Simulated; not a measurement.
A relaxed structure of NiSb is spoiled in several ways and relaxed again each time (noise and exchanges are one random draw each; squeezed and stretched starts keep its symmetry, which their runs cannot lower; pressure is positive under compression). Level of theory: PBEsol (plane waves to 420 eV, PAW, scalar-relativistic).

Space group P6₃/mmc (No. 194); a = b = 3.9171 Å, c = 5.0689 Å, α = β = 90.00°, γ = 120.00°

| atom | site | symmetry | x | y | z |
|---|---|---|---|---|---|
| Ni | 2a | -3m. | 0.0000 | 0.0000 | 0.0000 |
| Sb | 2c | -6m2 | 0.3333 | 0.6667 | 0.2500 |

| change | first pressure (GPa) | largest first force (eV/Å) | released (eV/atom) | moves | outcome | final group | E − E(parent) (eV/atom) |
|---|---|---|---|---|---|---|---|
| squeezed uniformly to 70 % of its volume | 111.2 | 0.00 | 1.23 | 12 | (withheld) | P6₃/mmc | (withheld) |
| deformed by the Cartesian strain tensor (xx, yy, zz, yz, xz, xy) = (-0.066, -0.004, 0.048, 0.044, -0.055, -0.049) | (withheld) | 1.03 | (withheld) | 11 | (withheld) | (withheld) | (withheld) |
| with every coordinate shifted by Gaussian noise of σ = 0.3 Å | – | – | 1.8 | 9 | returns to the parent | P6₃/mmc | 0.00 |

Problem. Fill in the missing entries.

Solution. 
- deformed by the Cartesian strain tensor (xx, yy, zz, yz, xz, xy) = (-0.066, -0.004, 0.048, 0.044, -0.055, -0.049), first pressure (GPa): 9.1
- deformed by the Cartesian strain tensor (xx, yy, zz, yz, xz, xy) = (-0.066, -0.004, 0.048, 0.044, -0.055, -0.049), released (eV/atom): 0.16
- deformed by the Cartesian strain tensor (xx, yy, zz, yz, xz, xy) = (-0.066, -0.004, 0.048, 0.044, -0.055, -0.049), outcome: returns to the parent
- deformed by the Cartesian strain tensor (xx, yy, zz, yz, xz, xy) = (-0.066, -0.004, 0.048, 0.044, -0.055, -0.049), final group: P6₃/mmc
- deformed by the Cartesian strain tensor (xx, yy, zz, yz, xz, xy) = (-0.066, -0.004, 0.048, 0.044, -0.055, -0.049), E − E(parent) (eV/atom): 0.00
- squeezed uniformly to 70 % of its volume, outcome: returns to the parent
- squeezed uniformly to 70 % of its volume, E − E(parent) (eV/atom): 0.00

First-step values come from each run's starting, coarser k-mesh (11×11×7, 11×10×6, 10×10×7). The runs use different k-meshes, so differences are rounded accordingly. The parent's relaxation started with moments on Ni and ended without spin polarisation; the spoiled starts were run without it.
